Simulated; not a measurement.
CdTe: computed property card

CdTe (rock salt, Fm-3m), a = b = c = 5.997 Å, α = β = γ = 90.00°; the cell used has 2 atoms.

Space group Fm-3m (No. 225), rock salt; conventional cell a = b = c = 5.9972 Å, α = β = γ = 90.00°.

Method: the unnamed program at the PBEsol level (PAW). Geometry: relaxed at this level of theory. Other levels are named where they apply.

### Cell and energy

```yaml
volume_per_atom: 26.96 Å³
density: 7.39 g/cm³
Formation energy from the elements (no fitted shifts): -0.26 eV/atom
```

### Electronic structure

```yaml
electronic_character: metallic (no gap)
Density of states at the Fermi level: 0.58 states/eV per atom (mean over ±0.08 eV)
Gap with spin–orbit coupling: none (metallic)
```

### Mechanics

```yaml
Bulk modulus (Birch–Murnaghan fit): 56.1 GPa
Pressure derivative B′: 4.9
Elastic constants (relaxed ions, GPa): C11 = 103, C12 = 33.3, C44 = 17.0
mechanical_stability: stable (all eigenvalues of C positive)
hill_bulk_and_shear_moduli: 56.4 and 22.7 GPa
Young's modulus: 60.1 GPa
Poisson's ratio: 0.32
debye_temperature_from_the_elastic_constants: 195 K
```

This is a known high-pressure phase of the composition, computed here at zero pressure and temperature. The PBEsol relaxation kept the symmetry of its start; whether a distortion lowers the energy is not shown. As this level gives no gap, shear constants depend on the k-mesh and smearing (Fermi–Dirac, 0.1 eV here). The references are the lowest solids computed at this level, not always the standard phases. Scalar-relativistic: spin–orbit coupling is off unless named, which matters more the heavier the elements.

Potentials: the later of the program's two PAW sets.
